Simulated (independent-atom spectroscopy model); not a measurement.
## BaGe₃: microprobe k-ratios

Material: BaGe₃, density 5.649 g/cm³ (from a DFT-relaxed cell). Simulated microprobe data: single-scattering Monte Carlo (8000 tracks, Dirac elastic cross sections, Joy-Luo stopping), k-ratios against notional pure-element standards, absorption on the way out, no fluorescence or Coster-Kronig feeding. H to Be give no line.

Beam 10 keV at normal incidence, take-off angle 40°.

```tsv
line	mass share (%)	k-ratio	k / mass fraction	escaping fraction	mean depth (nm)
Ba Lα	38.7	0.348	0.90	0.97	120
Ge Lα	61.3	0.486	0.79	0.63	160
```

Run: 0.40 s of CPU time on 1 thread of Intel(R) Xeon(R) Processor @ 2.60GHz (shared host), peak memory 0.87 GiB. The time includes the standards where they had not yet been cached.
